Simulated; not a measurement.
A starting guess for SiB$_{2}$Os$_{2}$:

```yaml
crystal:
  lattice:
    - [1.47580, -5.57940, 0.00000]
    - [1.47580, 5.57940, 0.00000]
    - [0.00000, 0.00000, 2.92330]
  atoms:
    - { symbol: Si, position: [0.00000, 0.00000, 0.00000] }
    - { symbol: Os, position: [0.35307, 0.64693, 0.50000] }
    - { symbol: Os, position: [0.64693, 0.35307, 0.50000] }
    - { symbol: B, position: [0.20579, 0.79421, 0.00000] }
    - { symbol: B, position: [0.79421, 0.20579, 0.00000] }
```

Task: What pressure and largest force component does r²SCAN (plane waves, PAW) find here?

Result: 41.1 GPa and 3.95 eV/Å.

Task: Cell and atoms are relaxed under the start's symmetry. What changes?

Result: The volume grows by 9.1 % and the energy changes by -348 meV/atom; space group Cmmm. Structure at the end of this first relaxation, on a coarse k-mesh:
```yaml
crystal:
  lattice:
    - [1.44049, -6.53672, 0.00000]
    - [1.44049, 6.53672, 0.00000]
    - [0.00000, 0.00000, 2.78935]
  atoms:
    - { symbol: Si, position: [0.00000, 0.00000, 0.00000] }
    - { symbol: Os, position: [0.36711, 0.63289, 0.50000] }
    - { symbol: Os, position: [0.63289, 0.36711, 0.50000] }
    - { symbol: B, position: [0.21184, 0.78816, 0.00000] }
    - { symbol: B, position: [0.78816, 0.21184, 0.00000] }
```

The start of the workflow was typed in or built on a structure type; neither database checked (COD, Materials Project) lists it. Whether it is the stable phase at ambient conditions was not checked. Symmetry was held in the r²SCAN relaxation; whether a distortion lowers the energy is not shown. No spin polarisation was allowed. Spin–orbit coupling is left out wherever it is not named.

Potentials: the later of the program's two PAW sets.
